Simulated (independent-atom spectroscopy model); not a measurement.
Model calculation of the specular X-ray reflectivity by Parratt recursion with Névot-Croce roughness and Henke factors; no beam divergence or background; θ is the grazing angle of incidence, not 2θ. Photon energy 6930.3 eV (λ = 1.7890 Å).

Problem. A film of Cr lies on SrTiO₃ (density 5.12 g/cm³, roughness 0.16 nm). What thickness, density and surface roughness give this curve?

(θ (°), log₁₀ R): (0.100, -0.03), (0.150, -0.05), (0.200, -0.07), (0.250, -0.10), (0.300, -0.14), (0.350, -0.24), (0.400, -0.66), (0.450, -0.93), (0.500, -1.17), (0.550, -1.40), (0.600, -1.64), (0.650, -1.88), (0.700, -2.13), (0.750, -2.37), (0.800, -2.57), (0.850, -2.72), (0.900, -2.80), (0.950, -2.85), (1.000, -2.88), (1.050, -2.93), (1.100, -3.00), (1.150, -3.08), (1.200, -3.19), (1.250, -3.33), (1.300, -3.49), (1.350, -3.67), (1.400, -3.86), (1.450, -4.02), (1.500, -4.11), (1.550, -4.14), (1.600, -4.13), (1.650, -4.11), (1.700, -4.11), (1.750, -4.13), (1.800, -4.18), (1.850, -4.27), (1.900, -4.39), (1.950, -4.54), (2.000, -4.73), (2.050, -4.96), (2.100, -5.20), (2.150, -5.37), (2.200, -5.38), (2.250, -5.29), (2.300, -5.19), (2.350, -5.13), (2.400, -5.10), (2.450, -5.12), (2.500, -5.18), (2.550, -5.28), (2.600, -5.42), (2.650, -5.62), (2.700, -5.89), (2.750, -6.29), (2.800, -6.86), (2.850, -7.09), (2.900, -6.62), (2.950, -6.30), (3.000, -6.11), (3.050, -6.02)

Solution. The curve was made with thickness 7.44 nm, density 6.13 g/cm³ and roughness 0.53 nm. In a fit the fringe spacing fixes the thickness, the fringe contrast, and the critical angle where the film's is the higher one, the density, and the decay at high angle the roughness. Three successive clear minima on this grid, from 1.55° to 2.85°, give λ/(2Δsin θ) ≈ 7.9 nm without a refraction correction.
